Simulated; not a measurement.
Input file for the program:

Input:
```yaml
crystal:
  lattice:
    - [3.4716062847, -1.9393640993, 0.0]
    - [3.4716062847, 1.9393640993, 0.0]
    - [0.0, 0.0, 8.0044288198]
  atoms:
    - { symbol: Cl, position: [0.8734295614, 0.1265704386, 0.6112298802] }
    - { symbol: Cl, position: [0.1265704386, 0.8734295614, 0.3887701198] }
    - { symbol: Cl, position: [0.6265704386, 0.3734295614, 0.1112298802] }
    - { symbol: Cl, position: [0.3734295614, 0.6265704386, 0.8887701198] }
kpoints:
  mp_grid: { grid: [8, 8, 4] }
  band_path:
    path:
      - [[0.0, 0.0, 0.0], [0.5, 0.5, 0.0], [0.3280185331, 0.6719814669, 0.0]]  # Γ-Y-F_0
      - [[-0.3280185331, 0.3280185331, 0.0], [0.0, 0.0, 0.0], [0.0, 0.0, 0.5], [-0.3280185331, 0.3280185331, 0.5]]  # Δ_0-Γ-Z-B_0
      - [[0.3280185331, 0.6719814669, 0.5], [0.5, 0.5, 0.5], [0.5, 0.5, 0.0]]  # G_0-T-Y
      - [[0.0, 0.0, 0.0], [0.0, 0.5, 0.0], [0.0, 0.5, 0.5], [0.0, 0.0, 0.5], [0.5, 0.5, 0.5]]  # Γ-S-R-Z-T
      - [VBM, CBM]
    npoints: 10
basis: { xc_grid: 2 }
hamiltonian:
  xc: pbesol
  pseudopotentials: { kind: paw }
scf:
  n_extra_bands: 8
  convergence: { dr2_threshold: 0.0000000001 }
  occupations: { method: fixed }
checkpoint: { write: static.run }
output:
  forces: true
  stress: true
  eigenvalues: true
  cutoff_correction: 700 eV
  dos:
    e_range: [-15.0, 12.0]
    de: 0.05
    nscf_kmesh: { grid: [12, 12, 6] }
    projected: { site_lists: { cell: [Cl] } }
```

Output (shortened):

```
Pseudopotential: Cl, paw, valence charge 7
Functional definition: PBEsol
Crystal: 4 atoms, lattice volume = 107.783 Å³
Basis set: ecut = 420 eV, 2123 PW (Γ), exchange–correlation on 54×54×108 points (8 copies of the dense FFT grid, shifted against one another)
Bands: 22, of which v1, the nominal top of the filled ones, is band 14 counted from 1 (13 counted from 0)
Symmetry: 8 space group operations
Space group: Cmce (ITA 64), of the structure as read, at distance tolerance 4.8e-5 Å
k-points: 63 of 256
SCF iter   1: F=—  HF=-4243.249569 eV  |F-HF|=—  |Δ(HF+E_count)|=         —  Δρ=3.77e-3  dr2=1.40e-2  ethr=1.77e-3  ⟨swp⟩=4.5  Hψ=6157  notcnv=0  defer=378
preconditioner: auto → Resta (q_TF=auto, 2.179 Å⁻¹)
SCF iter   2: F=—  HF=-4243.247130 eV  |F-HF|=—  |Δ(HF+E_count)|=   2.44e-3  Δρ=1.83e-3  dr2=3.09e-3  ethr=4.99e-5  ⟨swp⟩=2.8  Hψ=2770  notcnv=0  defer=378
SCF iter   3: F=—  HF=-4243.247026 eV  |F-HF|=—  |Δ(HF+E_count)|=   1.04e-4  Δρ=3.29e-4  dr2=1.14e-4  ethr=1.10e-5  ⟨swp⟩=3.0  Hψ=2172  notcnv=0  defer=378
SCF iter   4: F=—  HF=-4243.247055 eV  |F-HF|=—  |Δ(HF+E_count)|=   2.90e-5  Δρ=1.06e-4  dr2=9.94e-6  ethr=4.05e-7  ⟨swp⟩=2.3  Hψ=1795  notcnv=0  defer=365
SCF iter   5: F=—  HF=-4243.247078 eV  |F-HF|=—  |Δ(HF+E_count)|=   2.29e-5  Δρ=2.01e-5  dr2=3.95e-7  ethr=3.55e-8  ⟨swp⟩=2.4  Hψ=2003  notcnv=0  defer=225
SCF iter   6: F=—  HF=-4243.247078 eV  |F-HF|=—  |Δ(HF+E_count)|=   4.25e-8  Δρ=3.60e-6  dr2=9.45e-9  ethr=1.41e-9  ⟨swp⟩=2.0  Hψ=1934  notcnv=0  defer=208
SCF iter   7: F=—  HF=-4243.247078 eV  |F-HF|=—  |Δ(HF+E_count)|=   3.72e-8  Δρ=4.59e-7  dr2=1.79e-10  ethr=3.38e-11  ⟨swp⟩=2.0  Hψ=2035  notcnv=0  defer=208
SCF iter   8: F=-4243.247078 eV  HF=-4243.247078 eV  |F-HF|=8.19e-12  |Δ(HF+E_count)|=  3.35e-10  Δρ=1.02e-7  dr2=1.25e-11  ethr=1.00e-12  ⟨swp⟩=10.6  Hψ=8172  notcnv=0
SCF 1 converged in 8 iterations: F = -4243.247078 eV  dr2 = 1.25e-11
NSCF: frozen V_eff on 52 k-points
NSCF: frozen V_eff on 52 k-points
NSCF: frozen V_eff on 52 k-points
NSCF: frozen V_eff on 52 k-points
NSCF: frozen V_eff on 11 k-points
NSCF: frozen V_eff on 15 k-points
NSCF: frozen V_eff on 7 k-points
NSCF: frozen V_eff on 5 k-points
NSCF: frozen V_eff on 125 k-points
NSCF: frozen V_eff on 172 k-points
SCF converged after 8 iterations
Free energy (F): -4243.247078 eV
Harris-Foulkes:  -4243.247078 eV  (|F-HF|=8.19e-12)
Internal energy: -4243.247078 eV  (E = F + TS)
E sigma→0 (E₀):  -4243.247078 eV
Estimated correction to a cutoff of 700 eV: -0.001051 eV
Fermi energy:    1.218417 eV
--- Per-component energies (eV) ---
  E_band       = -134.625169
  E_kinetic    = 637.358251
  E_local      = -1077.068621  (includes V_loc(G=0)·N_el)
  E_nonlocal   = 116.567132
  E_hartree    = 328.042905
  E_xc         = -419.867025
  E_vxc        = -480.020965  (∫ρ·V_xc dr)
  E_paw        = -2565.576347  (= ΣΔE_a)
  E_vpaw       = 12.452810  (= ΣTr[D̂ρ^β])
  E_aug_tail   = 0.000384  (compensation charges beyond the density's cutoff)
  E_ewald      = -1263.017485
  E_core_change = 0.313728  (= ΣΔE_core)
  E_smearing   =  0.000000  (= −TS)
  E_closure    = 0.000000  (closes the sum)
  Σ components = -4243.247078   (vs F -4243.247078, Δ=0.00e0)
  [band-id]    e_kinetic+e_local+e_nonlocal+2·e_hartree+e_vxc+e_vpaw+e_augmentation_tail = -134.625199   (vs E_band -134.625169, Δ=-3.03e-5)
--- Forces (eV/Å), atoms counted from 1 ---
  atom   1  Cl     0.00000000    -0.00008970     0.00019632
  atom   2  Cl     0.00000000     0.00008970    -0.00019632
  atom   3  Cl     0.00000000     0.00008970     0.00019632
  atom   4  Cl     0.00000000    -0.00008970    -0.00019632
  max |Σ_I F_I| component: 3.47e-18 eV/Å
--- Stress (GPa, compression-positive) ---
        0.000387       0.000000       0.000000
        0.000000      -0.001390       0.000000
        0.000000       0.000000       0.003894
  P = ⅓ Tr σ = 0.0010 GPa (0.010 kbar)
--- Band table (eV; the first three rows and the last of 63) ---
  k-point 0: bands = ["-15.6917", "-15.2326", "-12.0722", "-10.8413", "-4.7817", "-3.0785", "-1.5120", "-1.5062", "-1.2794", "-1.1659", "0.0128", "0.7309", "0.7439", "1.2184", "3.2378", "4.2316", "7.5566", "8.0199", "9.1910", "10.4180", "11.9179", "11.9791"]
  k-point 1: bands = ["-15.6355", "-15.3140", "-11.8940", "-11.0310", "-4.5513", "-3.3856", "-1.4639", "-1.4058", "-1.2255", "-1.1356", "-0.0181", "0.5725", "0.8119", "1.1545", "3.3465", "4.0390", "7.7237", "8.1120", "9.4973", "10.3223", "11.8765", "11.9170"]
  k-point 2: bands = ["-15.4869", "-15.4869", "-11.4682", "-11.4682", "-3.9958", "-3.9958", "-1.3530", "-1.3530", "-1.1717", "-1.1717", "0.1911", "0.1911", "0.9914", "0.9914", "3.6536", "3.6536", "8.0298", "8.0298", "10.1282", "10.1282", "11.7454", "11.7454"]
  k-point 62: bands = ["-15.3490", "-15.3490", "-11.3687", "-11.3687", "-3.9545", "-3.9545", "-2.6611", "-2.6611", "-1.3412", "-1.3412", "0.1291", "0.1291", "0.3613", "0.3613", "3.6397", "3.6397", "9.9798", "9.9798", "10.6209", "10.6209", "11.2176", "11.2176"]…
```

Cost: roughly 40 core-seconds on shared cores.

The cell was relaxed with PBEsol under the symmetry of its start. The substance is a gas or liquid at ambient conditions; this is its low-temperature solid. A crystal of weakly bound molecules computed without a dispersion correction: the cell and the soft elastic constants depend strongly on that.

Potentials: the later of the program's two PAW sets.

The program is a plane-wave DFT code.
